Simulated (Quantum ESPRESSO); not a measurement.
**Band energies of GeSe2**

```
CELL_PARAMETERS angstrom
     -2.89333     2.89333     4.80836
      2.89333    -2.89333     4.80836
      2.89333     2.89333    -4.80836
ATOMIC_POSITIONS crystal
  Ge 0.75000 0.25000 0.50000
  Ge 0.00000 0.00000 0.00000
  Se 0.62408 0.62500 0.49908
  Se 0.37500 0.87408 0.99908
  Se 0.12592 0.12500 0.50092
  Se 0.87500 0.37592 0.00092
```

PBE (pw.x of Quantum ESPRESSO, ONCV potentials, without SOC); path ΓXYSΓZS1NPY1Z,XP; energies in eV from the valence-band maximum.

```
k (1/Å)  point  band 42  band 43  band 44  band 45  band 46  band 47  band 48  band 49
-------  -----  -------  -------  -------  -------  -------  -------  -------  -------
0.00         Γ    -2.07    -2.07    -0.35    -0.35     0.00     1.68     2.08     2.34
0.19              -1.97    -1.97    -0.85    -0.40    -0.20     2.08     2.20     2.71
0.58              -1.86    -1.19    -1.11    -0.53    -0.40     2.01     2.02     3.45
0.77         X    -2.18    -1.01    -1.01    -0.29    -0.29     1.73     1.73     3.61
0.77         Y    -2.28    -1.16    -1.16    -0.46    -0.46     1.93     1.93     3.80
1.11         S    -2.28    -1.69    -0.99    -0.93    -0.21     1.77     2.09     2.94
1.48              -2.04    -1.62    -1.06    -0.78    -0.31     2.35     2.55     3.22
1.67              -1.98    -1.93    -0.82    -0.46    -0.15     2.08     2.29     2.60
1.85         Γ    -2.07    -2.07    -0.35    -0.35     0.00     1.68     2.08     2.34
2.02              -2.04    -2.04    -0.44    -0.44    -0.40     1.91     2.04     2.57
2.34              -2.12    -2.09    -1.74    -0.64    -0.64     1.56     1.60     3.01
2.51         Z    -2.23    -2.02    -2.02    -0.60    -0.60     1.39     1.39     2.72
2.51        S1    -2.28    -1.69    -0.99    -0.93    -0.21     1.77     2.09     2.94
2.70              -2.35    -1.53    -1.04    -0.81    -0.21     2.07     2.27     3.29
2.89         N    -2.53    -1.34    -1.12    -0.75    -0.38     2.23     2.44     3.74
3.16              -2.30    -1.17    -0.92    -0.68    -0.41     2.03     2.10     3.70
3.43         P    -2.56    -0.77    -0.77    -0.72    -0.72     1.98     1.98     3.55
3.57              -2.30    -0.93    -0.90    -0.61    -0.45     1.85     1.99     3.54
3.86        Y1    -2.28    -1.16    -1.16    -0.46    -0.46     1.93     1.93     3.80
4.11              -2.30    -1.55    -1.55    -0.59    -0.59     1.70     1.70     3.09
4.23              -2.27    -1.82    -1.82    -0.60    -0.60     1.48     1.48     2.83
4.35         Z    -2.23    -2.02    -2.02    -0.60    -0.60     1.39     1.39     2.72
4.35         X    -2.18    -1.01    -1.01    -0.29    -0.29     1.73     1.73     3.61
4.68         P    -2.56    -0.77    -0.77    -0.72    -0.72     1.98     1.98     3.55
```

The PBE gap is indirect, 1.39 eV, from Γ to Z; the smallest direct gap is 1.68 eV.

Spin-orbit splittings are left out.

Geometry relaxed with PBEsol.

The structure is a Materials Project entry; no match was found in the copy of COD used, and its stability was not checked.
